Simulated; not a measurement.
MnO2:
```xyz
12
Lattice="4.5195 0.0000 0.0000 0.0000 2.8459 0.0000 0.0000 0.0000 9.2091" Properties=species:S:1:pos:R:3 pbc="T T T"
Mn     0.1291     2.1344     5.8463
Mn     4.3904     0.7115     3.3628
Mn     2.3889     0.7115     7.9673
Mn     2.1307     2.1344     1.2417
O      1.4441     2.1344     7.1808
O      3.0754     0.7115     2.0283
O      3.7039     0.7115     6.6328
O      0.8156     2.1344     2.5763
O      3.2278     2.1344     8.8886
O      1.2917     0.7115     0.3205
O      0.9680     0.7115     4.9250
O      3.5515     2.1344     4.2840
```
The run started spin-polarised and ended antiferromagnetic, with the first two Mn atoms antiparallel to the last two.

Relaxed with r²SCAN. Special points in fractions of this cell's reciprocal vectors: Γ (0.000, 0.000, 0.000); Z (0.000, 0.500, 0.000); D (0.000, 0.500, 0.500); B (0.000, 0.000, 0.500); A (-0.500, 0.000, 0.500); E (-0.500, 0.500, 0.500); C2 (-0.500, 0.500, 0.000); Y2 (-0.500, 0.000, 0.000).

Question: List the band energies nearest the valence-band maximum at these points for DFT-r²SCAN with PAW potentials.

Answer: In eV from the valence-band maximum; about four levels below and three above (degenerate sets whole), none deeper than 8.9 eV; points with the same levels are listed once.

```csv
k,below,above
Γ ↑,-0.94 -0.89 -0.64 -0.49,1.78 1.87 1.93
Z ↑,-1.28 -1.28 -0.70 -0.70,2.14 2.14 2.20 2.20
D ↑,-1.36 -1.36 -0.63 -0.63,2.01 2.01 2.29 2.29
B ↑,-1.04 -0.98 -0.83 -0.60,1.74 1.90 1.96
A ↑,-1.37 -1.17 -0.64 -0.05,1.46 1.60 1.87
E ↑,-1.07 -1.07 -0.96 -0.96,2.07 2.07 2.16 2.16
C2 ↑,-1.05 -1.05 -0.99 -0.99,2.07 2.07 2.26 2.26
Y2 ↑,-1.44 -1.38 -0.69 0.00,1.42 1.79 1.93
```

Space group Pnma. The first step of the workflow began from a Materials Project structure, measured or hypothetical; the Crystallography Open Database files this formula in space group No. 62, but the cells were not matched. It is not the phase usual at ambient conditions (space group No. 136). Symmetry was held in the r²SCAN relaxation, as lowered by the spin order; whether a distortion lowers the energy is not shown. Magnetic state: antiferromagnetic, chosen from 4 collinear starts compared on coarse meshes (ties went to the first, and starts can fall back to one state), not a proven ground state. Other orbital occupations within this spin state were not tried. No Hubbard U is applied. Point labels and valley counts follow the cell and symmetry of the run, lower than the named group.

Potentials: the later of the program's two PAW sets.
